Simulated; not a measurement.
Ni2Si (Co2Si type, space group Pnma)

```cif
data_Ni8Si4
_chemical_formula_sum 'Ni8 Si4'
_space_group_name_H-M_alt 'Pnma'
_space_group_IT_number 62
_space_group_name_Hall '-P 2ac 2n'
_cell_length_a 4.91562
_cell_length_b 3.69821
_cell_length_c 7.00799
_cell_angle_alpha 90.000
_cell_angle_beta 90.000
_cell_angle_gamma 90.000
loop_
_atom_site_label
_atom_site_type_symbol
_atom_site_symmetry_multiplicity
_atom_site_Wyckoff_symbol
_atom_site_fract_x
_atom_site_fract_y
_atom_site_fract_z
_atom_site_occupancy
Ni1 Ni 4 c 0.04224 0.25000 0.70750 1
Ni2 Ni 4 c 0.17148 0.25000 0.06027 1
Si1 Si 4 c 0.20828 0.25000 0.38659 1
```

Equation-of-state scan: isotropic scaling of the cell above, V₀ being its volume. The atoms relax within the cell's symmetry.

Calculation: PBEsol (plane waves to 420 eV, PAW, scalar-relativistic). k mesh 8×10×6 (Γ-centred), Fermi-Dirac smearing 0.05 eV. E stands for the smeared free energy. Stress and pressure are positive under compression. With the shape held, the modulus is that of even scaling; a crystal free to change shape is softer. Ni2Si is run without spin polarisation. Ni2Si was relaxed with its symmetry unable to fall. Relaxed Ni2Si has the space group of a phase filed in the COD or a table of measured cells, and wasn't matched to it further. ΔE is measured from the relaxed starting cell.

```csv
V/V₀,ΔE (kJ/mol of atoms),P (GPa)
0.840,25.1,57.8
0.867,16.5,44.2
0.893,10.0,32.5
0.920,5.3,22.4
0.947,2.2,13.8
0.973,0.5,6.4
1.000,0.0,0.0
1.027,0.5,-5.5
1.053,1.8,-10.2
1.080,3.9,-14.2
1.107,6.6,-17.6
1.133,9.9,-20.6
1.160,13.6,-23.0
```

Read from the data:

The pressure at the smallest volume comes out as 57.8 GPa. The energy cost of the largest compression is 260 meV/atom, the energy cost of the largest expansion is 141 meV/atom and the bulk modulus at fixed cell shape B₀ (third-order Birch-Murnaghan fit) is 221 GPa. The pressure derivative B₀′ (fit) comes out as 4.7. The equilibrium volume of the fit is 10.62 Å³/atom and the pressure for 5 % compression (fit) is 12.8 GPa.

(Under strain, the slope of the energy per volume gives the stress and its curvature an elastic modulus.)
